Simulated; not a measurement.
TaS$_{2}$ (Pca2_1), relaxed with PBEsol (plane waves, PAW): a = 5.989 Å, b = 5.903 Å, c = 5.914 Å, α = β = γ = 90.00°.

```
Quantity              Value
--------------------  -----
ΔH_f (eV/atom)        -0.82
B₀ by P(V) fit (GPa)    125
```

Task: The same phase is relaxed and computed with PBE in the same code. What are the cell and these values now?

Result: a = 6.0821 Å, b = 5.9771 Å, c = 5.9874 Å, α = β = γ = 90.00°.

* **ΔH_f (eV/atom)**: -0.73
* **B₀ by P(V) fit (GPa)**: 113

Typed or built starts, not in the databases checked: TaS2, Pca2_1 (Ta on 4a, S on 4a, S on 4a). All cells were relaxed under the symmetry of their starts (and spin orders); stability against distortions was not tested throughout. Named crystals with no word on spin ran without spin polarisation. Scalar-relativistic: spin–orbit coupling is off unless named, which matters more the heavier the elements.

Potentials: the earlier of the program's two PAW sets. The files were generated under PBE; for other functionals the program regenerates the frozen cores, and for LDA and PBEsol the local potential too.

The program is a plane-wave DFT code.

Formation energies count from the lowest solids of the elements computed at the same level, not from gases.
